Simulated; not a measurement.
HfGeSe in space group P4/nmm (No. 129; Se on 2c, Ge on 2a, Hf on 2c), DFT-PBE with PAW potentials, all energies at zero smearing, with the estimated change up to a 700 eV cutoff added, with one set of potentials and settings (totals compare only within such a set). Cell of 6 atoms (2 Se, 2 Ge, 2 Hf): -50976.415 eV.

```json
[
 {"element": "Se", "reference phase": "P3_121, 3 atoms in the cell", "E (eV/atom)": "-5469.0798"},
 {"element": "Ge", "reference phase": "Fd-3m, 2 atoms in the cell", "E (eV/atom)": "-4294.9847"},
 {"element": "Hf", "reference phase": "P6_3/mmc, 2 atoms in the cell", "E (eV/atom)": "-15721.3637"}
]
```

Formation energy per atom, worked out: (-50976.415 − 2×(-5469.0798) − 2×(-4294.9847) − 2×(-15721.3637))/6 = -0.926 eV/atom (-89 kJ per mol of atoms), at 0 K, without zero-point energy or fitted corrections.

The workflow started from an entry of the Crystallography Open Database (COD). Its standing as an ambient phase is unchecked. Symmetry was held in the PBE relaxation; whether a distortion lowers the energy is not shown. The run is not spin-polarised. The references are the lowest solids computed at this level, not always the standard phases. Spin–orbit coupling is left out wherever it is not named.

Potentials: the later of the program's two PAW sets.
